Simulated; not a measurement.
Ti2FNO:
```xyz
5
Lattice="2.9803 0.0000 0.0000 -1.4901 2.5810 0.0000 0.0000 0.0000 35.0000" Properties=species:S:1:pos:R:3 pbc="T T F"
O      0.0000     0.0000    15.2129
Ti     0.0000     1.7207    16.1474
N      1.4901     0.8603    17.4097
Ti     0.0000     0.0000    18.5363
F      0.0000     1.7207    19.7871
```
The layer is periodic in x and y and isolated along z.

Relaxed with r²SCAN+D4. Special points in fractions of this cell's reciprocal vectors: Γ (0.000, 0.000, 0.000); M (0.500, 0.000, 0.000); K (0.333, 0.333, 0.000).

### Question
List the band energies nearest the Fermi level at these points for the unnamed program at the r²SCAN+D4 level (PAW).

### Answer
In eV from the Fermi level; about four levels below and three above (degenerate sets whole), none deeper than 8.9 eV; points with the same levels are listed once.

```json
[
 {"k": "Γ", "below": "-3.70 -3.70 -0.06 -0.06", "above": "0.44 1.18 1.18"},
 {"k": "M", "below": "-5.00 -4.49 -4.28 -1.09", "above": "1.18 1.73 1.95"},
 {"k": "K", "below": "-6.04 -5.67 -4.52 -4.12", "above": "0.38 0.67 0.99"}
]
```

Space group P3m1 (Janus MXene-type). The layer was typed in or built on a layer type; whether it exists free-standing was not checked. The r²SCAN+D4 relaxation kept the symmetry of its start; its stability against distortions is not shown here. No spin polarisation was allowed. Without spin polarisation and U, an open-shell compound can come out a false metal.

Potentials: the later of the program's two PAW sets.
